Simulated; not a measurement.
LiF (zinc blende, space group No. 216) at seven volumes, DFT-PBEsol with PAW potentials, scaled uniformly. One row is withheld.

```csv
V (Å³/atom),P (GPa),gap on the k-mesh (eV)
9.118,6.20,8.19
9.419,3.79,8.01
9.720,1.74,7.83
10.020,-0.03,7.67
10.321,-1.53,7.52
10.621,?,?
10.922,-3.93,7.24
```

### Question
Fit the shown pressures and predict the withheld one.

### Answer
P = (3/2)B₀(x^(7/2) − x^(5/2))[1 + (3/4)(B′ − 4)(x − 1)] with x = (V₀/V)^(2/3). Least squares on the six rows gives V₀ = 10.016 Å³/atom, B₀ = 54.3 GPa, B′ = 4.15. At V = 10.621, x = 0.9617 and P = -2.82 GPa. The run itself gave -2.83 GPa.

### Question
Do the same for the gap.

### Answer
A parabola in y = ln(V/V₀) gives E_g = 7.67 + (-5.2)y + (3)y² eV; at y = 0.0586 that is 7.38 eV. The run gave 7.38 eV.

Space group F-43m (zinc blende). The start of the workflow was typed in or built on a structure type; neither database checked (COD, Materials Project) lists it. It is not the phase usual at ambient conditions (space group No. 225). The cell was relaxed with PBEsol under the symmetry of its start; phonons on a q-mesh show no instability.

Potentials: the later of the program's two PAW sets.
